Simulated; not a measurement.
SiO2 (rutile), relaxed and computed with several functionals (plane waves, PAW).

| functional | a (Å) | c (Å) | V (Å³/atom) | gap (eV) | B₀ by P(V) fit (GPa) |
|---|---|---|---|---|---|
| PBE | 4.236 | 2.690 | 8.04 | 5.05 | 252 |
| LDA | 4.155 | 2.661 | 7.66 | 5.82 | 303 |
| HSE06 | [?] | [?] | [?] | [?] | [?] |
| r²SCAN | 4.185 | 2.668 | 7.79 | 6.53 | 296 |

What belongs in the gaps?


- HSE06, a (Å): 4.180
- HSE06, c (Å): 2.661
- HSE06, V (Å³/atom): 7.75
- HSE06, gap (eV): 7.77
- HSE06, B₀ by P(V) fit (GPa): 297

Not the usual ambient phase: SiO2, rutile. All cells were relaxed under the symmetry of their starts (and spin orders); stability against distortions was not tested throughout.

Potentials: the earlier of the program's two PAW sets. The files were generated under PBE; for other functionals the program regenerates the frozen cores, and for LDA and PBEsol the local potential too.

The program is a plane-wave DFT code.
